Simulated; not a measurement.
# Is this Al3SiPd2 stable against decomposition?

Computed with an electronic-structure code, DFT PBE, scalar-relativistic, plane waves, PAW. All cells share a 420 eV cutoff and Γ-centred k meshes spaced at most about 0.3 Å⁻¹ (about 0.25 or finer for metals, 2π included). No spin polarisation.

Energies over the elements count from the elements' standard structures at the same level, with no fitted energy shifts.

All energies are static (0 K, no zero-point motion).

The competitors are the elements and 11 reference phases of this chemical system (from databases or known types, among them Al21Pd8, Al2Pd, Al3Pd2, Al3Pd5, AlPd, AlPd2, AlPd5), relaxed at the same level; some compounds that the Crystallography Open Database lists aren't among them, so the margin is a lower bound.

The candidate was reached from: Zr2As3Se type (P4mm).

```
Al Si Pd
1.0
     3.71240    0.00000    0.00000
     0.00000    3.71240    0.00000
     0.00000    0.00000    6.93333
Al Si Pd
3 1 2
Direct
  0.50000 0.00000 0.99990
  0.00000 0.50000 0.99990
  0.50000 0.50000 0.37637
  0.00000 0.00000 0.62129
  0.50000 0.50000 0.74573
  0.00000 0.00000 0.25681
```

Q: Into what would it decompose?

A: Its formation energy is -0.417 eV/atom. The lowest competing mixture at this composition is this:

```
 phase      space group             source  share of atoms  ΔE_f (eV/atom)
    Si                -            element          0.1667         -0.0007
Al3Pd2  P-3m1 (No. 164)  Materials Project          0.8333          -0.764
```

The lowest database cell of Si (-0.0007) lies slightly below the reference, hence the non-zero entry.

The mixture lies at -0.637 eV/atom, and the candidate lies at least 0.22 eV/atom above it. The candidate matches no cell in the subsets of the Crystallography Open Database and the Materials Project at hand. A phase this far over the hull is unlikely to be made.
